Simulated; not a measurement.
GaS:
```
CELL_PARAMETERS angstrom
      3.57998     0.00000     0.00000
     -1.78999     3.10035     0.00000
      0.00000     0.00000    15.59083
ATOMIC_POSITIONS crystal
  Ga 0.33333 0.66667 0.17187
  Ga 0.66667 0.33333 0.67187
  Ga 0.33333 0.66667 0.32813
  Ga 0.66667 0.33333 0.82813
  S  0.33333 0.66667 0.60340
  S  0.66667 0.33333 0.10340
  S  0.33333 0.66667 0.89660
  S  0.66667 0.33333 0.39660
```

Relaxed with r²SCAN+D4.

Q: Map the electron localisation function on the plane through (0.333, 0.667, 0.172) spanned by u = [0, 0, 1] and v = [1, -1, 0] in lattice vectors, from DFT-r²SCAN+D4 with PAW potentials.

A: x is the fraction of u, y of v (the angle between them is 90°; rows are the nearest grid lines); atoms in the plane: Ga at (0.00, 0.00), Ga at (0.50, 0.33), Ga at (0.16, 0.00), Ga at (0.66, 0.33), S at (0.43, 0.00), S at (0.93, 0.33), S at (0.72, 0.00), S at (0.22, 0.33).
```
|8037406011000299800730002682069950001208|
|0037410011000299802730002684079940001200|
|1248531121000079978820001588789820001111|
|2347532211000068988720001478888710001122|
|2246522111000037887610001367787500001112|
|1112211100000002333200000123332000000011|
|0000000000000000011100000011110000000000|
|0000000000000000000000000000000000000000|
|0000000000000000000000000000000000000000|
|0000000000000000000000000000000000000000|
|0000000112110000000001110000000000011110|
|3100002567763000001124542211100002677653|
|4100014688886000011124752221100004888874|
|6300026876898200011124842112100018996786|
|7300026862899400012013841002100018992487|
|7300026830699400012003740101100029980177|
|7300026851799400012003741002110028981387|
|7300026886898200122113842002220018996787|
|6311125898997101453224752122442006998996|
|3245422478872017888623442358987301688853|
|2247522246640048999832222589998600366522|
|1247421123310079989931012689899810134221|
|0037410011000299802730002684079940001200|
|8037406011000299800730002682069950001208|
```
Scale: ten equal steps from 0.001 (start of '0') to 0.941 (end of '9'), in the order '0123456789'; x runs from 0.000 to 1.00, y from 0.000 (bottom) to 1.00 (top).

The density is the valence pseudo-density with augmentation charge, so density and ELF within about 1 Å of a nucleus are not all-electron values.

Space group P6_3/mmc. Symmetry was held in the r²SCAN+D4 relaxation; phonons on a q-mesh show no instability.

Potentials: the later of the program's two PAW sets.
